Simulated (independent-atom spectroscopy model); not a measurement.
## Angle-resolved photoemission from 0.6 nm HfN on GaAs

Simulated: angle-resolved photoelectron peak ratio of a uniform film on a substrate, with effective attenuation lengths from TPP-2M inelastic mean free paths (nominal band gaps) corrected for elastic scattering by the single-scattering albedo, Dirac-Hartree-Slater cross sections, magic-angle geometry in the dipole approximation. Angles are from the surface normal. Film HfN (13.31 g/cm³) on GaAs (5.32 g/cm³), photon energy 5414.7 eV, peaks Hf 3d5/2 (film) and As 2p3/2 (substrate).

Attenuation lengths: 3.71 nm for the film peak in the film, 4.00 nm for the substrate peak in the film and 6.23 nm in the substrate.

The ratio is R = R∞·[1 − exp(−d/(L_f cos θ))]/exp(−d/(L_s cos θ)), with L_f and L_s the first two lengths and R∞ = 3.243 the ratio of the bulk signals, which holds the third.

```csv
emission angle (°),film/substrate ratio
0,0.563
10,0.572
20,0.602
30,0.657
40,0.751
45,0.820
50,0.912
55,1.04
```
